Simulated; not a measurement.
KNbO3:
```
CELL_PARAMETERS angstrom
      3.99265     0.00000     0.00000
      0.00000     3.99265     0.00000
      0.00000     0.00000     4.22304
ATOMIC_POSITIONS crystal
  Nb 0.50000 0.50000 0.49096
  O  0.50000 0.50000 0.05676
  K  0.00000 0.00000 0.00860
  O  0.50000 0.00000 0.54283
  O  0.00000 0.50000 0.54283
```

Relaxed with PBE.

Problem. Decompose the optical modes at the zone centre into irreducible representations, and say which are infrared and Raman allowed.

Solution. Point group 4mm: Γ_opt = 3A1 + B1 + 4E. Infrared: A1, E. Raman: A1, B1, E.

Problem. Assign frequencies (DFPT, the unnamed program at the PBE level (PAW); without the LO–TO term).

Solution. E 119i, A1 168, E 173, B1 264, E 274, A1 339, E 471, A1 644 cm⁻¹.

Subscripts of B labels follow the axes of the standard setting.

Space group P4mm. This is a known high-temperature phase of the composition, computed here at zero pressure and temperature. The PBE relaxation kept the symmetry of its start. At this level the phase is dynamically unstable (imaginary phonons). The run is not spin-polarised.

Potentials: the later of the program's two PAW sets.
